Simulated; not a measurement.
Relaxed SnS2 (CdI2 type):

```xyz
3
Lattice="3.6609 0.0000 0.0000 -1.8304 3.1704 0.0000 0.0000 0.0000 5.9642" Properties=species:S:1:pos:R:3 pbc="T T T"
Sn     0.0000     0.0000     0.0000
S      0.0000     2.1136     1.4645
S      1.8304     1.0568     4.4997
```

In each cell atom 1 (Sn, nearest neighbour S at 2.571 Å; its periodic images, 3.7 Å or more away, move with it) moves by s·(0.712, 0.411, -0.570) (towards the nearest neighbour), the rest being held.

Level of theory: r2SCAN+rVV10 (plane waves to 500 eV, PAW, scalar-relativistic). k mesh 8×8×5 (Γ-centred), Fermi-Dirac smearing 0.05 eV. Compression counts positive. F⊥ is the part of the force across the line. SnS2 was relaxed with its symmetry unable to fall.

```
s (Å)   |F⊥| (eV/Å)  P (GPa)
------  -----------  -------
-0.260        1.370        …
-0.208        1.104        …
-0.156        0.832        …
-0.104        0.557     0.34
-0.052        0.279     0.09
0.000         0.000     0.00
0.052         0.279     0.09
0.104         0.557     0.34
0.156         0.832        …
0.208         1.104        …
0.260         1.370        …
```

Q: What belongs in the gaps?

A: 
- -0.260, P (GPa): 2.27
- -0.208, P (GPa): 1.41
- -0.156, P (GPa): 0.78
- 0.156, P (GPa): 0.78
- 0.208, P (GPa): 1.41
- 0.260, P (GPa): 2.27

(A displaced cell: forces are minus the slopes of the energy, force constants its curvatures, and phonons follow from these.)
